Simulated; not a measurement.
# MnBr4: a first pass over candidate cells

The calculation used DFT PBE, scalar-relativistic, plane waves, PAW. The screen uses 420 eV, coarse Γ-centred meshes (up to 0.6 Å⁻¹ on the start cell), Gaussian smearing of 0.15 eV, tolerances of 0.08 eV/Å and 0.8 GPa and 16 steps at most, with the symmetry of each start kept. Magnetic atoms start with parallel moments. Energies are free energies per atom, good to about 0.1 eV/atom between metallic cells, end volumes are rough, and groups of ends are read at 0.1 Å.

The candidates are structure types from databases with the species swapped and random cells on Wyckoff sites, with guessed sizes. Not shown: 3 further candidates, unfinished, in doubt or set aside.

| # | made from | sites | V start (Å³/atom) |
| --- | --- | --- | --- |
| 1 | random sites (R-3m) | Mn 3a; Br 6c, 6c | 32.6 |
| 2 | random sites (Cmmm) | Mn 2d; Br 2a, 4i, 2c | 36.9 |
| 3 | random sites (P6_3/mmc) | Mn 2c; Br 6g, 2d | 35.1 |
| 4 | random sites (Im-3m) | Mn 2a; Br 8c | 35.6 |
| 5 | random sites (P6/mmm) | Mn 1a; Br 3f, 1b | 28.7 |
| 6 | random sites (Cmmm) | Mn 2b; Br 4g, 4f | 31.1 |
| 7 | OsCl4 cell (Cmmm) | Mn 2a; Br 4j, 4g | 27.2 |
| 8 | random sites (Pm-3m) | Mn 1a; Br 1b, 3d | 36.2 |
| 9 | random sites (P6/mmm) | Mn 2c; Br 6l, 2d | 32.3 |
| 10 | random sites (Pm-3m) | Mn 1b; Br 3c, 1a | 32.8 |
| 11 | random sites (P6/mmm) | Mn 1a; Br 4h | 36.8 |
| 12 | random sites (R-3m) | Mn 3a; Br 9e, 3b | 33.0 |
| 13 | random sites (P6/mmm) | Mn 1b; Br 3f, 1a | 29.3 |
| 14 | FeCl4 cell (Cmmm) | Mn 2c; Br 4j, 4g | 29.4 |
| 15 | random sites (Fd-3m) | Mn 8a; Br 32e | 35.3 |
| 16 | random sites (I4/mmm) | Mn 2a; Br 4c, 4e | 28.6 |
| 17 | SrGa4 cell (I4/mmm) | Mn 2a; Br 4e, 4d | 30.2 |
| 18 | random sites (I-4m2) | Mn 2b; Br 8i | 34.2 |
| 19 | random sites (P4/mmm) | Mn 1c; Br 4k | 32.2 |
| 20 | random sites (P3m1) | Mn 1b; Br 3d, 1b | 31.7 |
| 21 | random sites (P-43m) | Mn 1a; Br 4e | 32.5 |
| 22 | CrAu4 cell (I4/m) | Mn 2a; Br 8h | 27.9 |

Question: What does the screen give?

Answer: The lowest end has space group Cmmm (No. 65) and 32.6 Å³/atom; only candidate 7 reaches it. The lowest start before relaxing, candidate 7, is that one. 6 other ends lie within 0.1 eV/atom of it, so the top isn't resolved yet.

```csv
#,E start (eV/atom),E end (eV/atom),end group,V end (Å³/atom),finished,same end as
7,0.02,0.00,Cmmm,32.6,yes,-
14,0.04,0.00,Cmmm,33.4,yes,-
21,3.99,0.02,P-43m,38.8,yes,-
15,2.21,0.02,Fd-3m,37.3,yes,-
18,2.26,0.04,I-4m2,51.7,stopped early,-
9,1.32,0.08,P6/mmm,46.9,yes,-
16,0.23,0.09,I4/mmm,31.7,yes,-
22,0.81,0.12,I4/m,24.8,stopped early,-
8,0.44,0.26,Pm-3m,27.3,yes,-
10,0.35,0.26,Pm-3m,27.5,yes,8
1,0.63,0.27,R-3m,37.0,yes,-
5,0.72,0.31,P6/mmm,31.5,yes,-
19,3.35,0.40,P4/mmm,30.9,yes,-
20,4.90,0.41,P6mm,35.2,stopped early,-
4,0.54,0.42,Im-3m,28.7,yes,-
3,0.87,0.48,P6_3/mmc,37.6,yes,-
6,0.86,0.53,Cmmm,34.9,yes,-
2,0.94,0.60,Cmmm,30.3,stopped early,-
17,1.36,0.80,I4/mmm,25.4,stopped early,-
11,0.87,0.83,P6/mmm,39.6,yes,-
13,3.76,0.89,P6/mmm,31.3,stopped early,-
12,0.96,0.95,R-3m,34.3,yes,-
```

Energies count from the lowest end; groups are read at 0.1 Å. Cells stopped early, at the step cap or the time limit, are upper bounds. Ends are matched loosely, so a merged end can be a slightly distorted copy, and ends listed apart can be strained forms of one structure.

Weakly bound directions are ill-defined at this level, which has no dispersion term (Cmmm at 32.6 Å³/atom, Cmmm at 33.4 Å³/atom, P-43m, Fd-3m), and this can change margins and order among such cells. No Hubbard U is applied to the 3d shell of Mn. Other magnetic orders may lie lower. The runs shown took about 25 CPU minutes on Arm Neoverse V2, a shared host. Some structure types and database cells were kept out of the candidates from the start, so a known form may be missing.
